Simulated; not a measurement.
# Which structure for AcSb?

All numbers are results of PBEsol, scalar-relativistic (spin polarisation where moments were expected) in a plane-wave PAW code at 600 eV, Gaussian smearing of 0.05 eV, not measurements.

9 relaxed cells of AcSb are compared, each from another structure type and at zero pressure. Energies are at 0 K and, with meshes that differ between cells, good to about 5 meV/atom.

Question: Which of these relaxed cells, the lowest five of the 9, lies lowest?
A. Space group P6_3/mmc. Conventional cell: a = 4.640 Å, b = 4.640 Å, c = 7.974 Å, α = 90.00°, β = 90.00°, γ = 120.00°. Ac (atom 1) is surrounded by 6 Sb at 3.34 Å. Around Sb (atom 3) lie 6 Ac at 3.34 Å.
B. Space group Cmcm. Conventional cell: a = 4.399 Å, b = 12.460 Å, c = 5.105 Å, α = 90.00°, β = 90.00°, γ = 90.00°. Ac (atom 1) has 7 Sb at 3.29 to 3.67 Å as nearest neighbours. Sb (atom 3) has 7 Ac at 3.29 to 3.67 Å and 2 Sb at 3.79 Å as nearest neighbours.
C. Space group P6_3/mmc. Conventional cell: a = 4.665 Å, b = 4.665 Å, c = 8.207 Å, α = 90.00°, β = 90.00°, γ = 120.00°. Around Ac (atom 1) lie 6 Sb at 3.39 Å. Sb (atom 3) has 6 Ac at 3.39 Å as nearest neighbours.
D. Space group Pm-3m. The conventional cell has a = 4.032 Å, b = 4.032 Å, c = 4.032 Å, α = 90.00°, β = 90.00°, γ = 90.00°. Ac (atom 1) is surrounded by 8 Sb at 3.49 Å. Sb (atom 2) is surrounded by 8 Ac at 3.49 Å.
E. Space group Fm-3m. The conventional cell has a = 6.698 Å, b = 6.698 Å, c = 6.698 Å, α = 90.00°, β = 90.00°, γ = 90.00°. Around Ac (atom 1) lie 6 Sb at 3.35 Å. Around Sb (atom 2) lie 6 Ac at 3.35 Å.

Answer: E. It is the rocksalt start (final group Fm-3m); the next lies 92 meV/atom higher.

| start | final group | ΔE (meV/atom) | V (Å³/atom) | gap (eV) | B0 (GPa) | unlike neighbours of Ac | their mean distance (Å) |
| --- | --- | --- | --- | --- | --- | --- | --- |
| rocksalt | Fm-3m | 0 | 37.56 | semimetal (overlap 0.4) | 52 | 6 | 3.35 |
| antiNiAs | P6_3/mmc | 92 | 37.17 | semimetal (overlap 0.5) | 52 | 6 | 3.34 |
| CrB-type | Cmcm | 103 | 34.98 | semimetal (overlap 0.2) | – | 7 | 3.45 |
| NiAs-type | P6_3/mmc | 154 | 38.67 | semimetal (overlap 0.3) | 50 | 6 | 3.39 |
| CsCl-type‡ | Pm-3m | 213 | 32.77 | semimetal (overlap 0.6) | 57 | 8 | 3.49 |
| substituted NdSb cell (P4/mmm)‡ | P4/mmm | 213 | 32.40 | metal | 54 | 8 | 3.49 |
| WC-type | P-6m2 | 215 | 37.99 | ≈0 (semimetal) | 48 | 6 | 3.37 |
| zincblende | F-43m | 585 | 51.16 | 1.25 | 32 | 4 | 3.22 |
| PtS-type | P4_2/mmc | 974 | 51.37 | metal | – | 4 | 3.26 |

Unlike neighbours are counted within 20 % of the shortest unlike distance from the first Ac site.

The lowest is the rocksalt start (final group Fm-3m), 92 meV/atom under the antiNiAs start (final group P6_3/mmc); for scale, kT at 300 K is 26 meV. The bonds lengthen as the coordination of Ac rises (3.24 Å with 4 neighbours, a mean of 2 cells, 3.36 Å with 6 neighbours, a mean of 4 cells, 3.45 Å with 7 neighbours, 3.49 Å with 8 neighbours, a mean of 2 cells), since the same electrons are shared among more bonds, and yet the volume falls (51.3, 37.8, 35.0, 32.6 Å³/atom), because higher coordination packs the atoms more densely. The structure decides whether a gap opens: zincblende (1.25 eV) has one, while substituted NdSb cell, PtS-type come out metallic.

The candidates were built on structure types; other structures may lie lower still. ‡ The elastic check found it unstable, so the cell may be held only by its symmetry; for metals the mesh of that check is too coarse to be sure. No mark: no distortion tried lowers the energy by 0.5 meV/atom or more (2 in metals), or none was tried. Spin–orbit coupling is left out, which matters for the heaviest elements here. All functionals run on datasets generated with PBE. Semimetal marks a closed-shell electron count whose filled and empty bands touch or overlap (in eV, over the k-mesh); semilocal functionals overstate such overlaps, so the smaller ones may in fact be gaps. Gaps are (generalised) Kohn–Sham gaps.

All runs used the PAW datasets of the set soft_2.

Wall-clock times with 2 to 4 atoms in the input, where recorded: PBEsol single point (20 runs), 0.89 to 99 s each; PBEsol fixed-volume relaxation (16 runs), 8.2 to 29 s each. They ran on 4 threads of various AMD EPYC and Arm Neoverse processors (where recorded). Launch command of the longest: `dft run input.yaml --threads 4 --pin off --max-ram 4096MiB --backend cpu --events-out ev --progress --plain --runs-dir out`. The times give a sense of scale, and aren't a controlled comparison. Some hosts were shared with other jobs. The program was a development build.
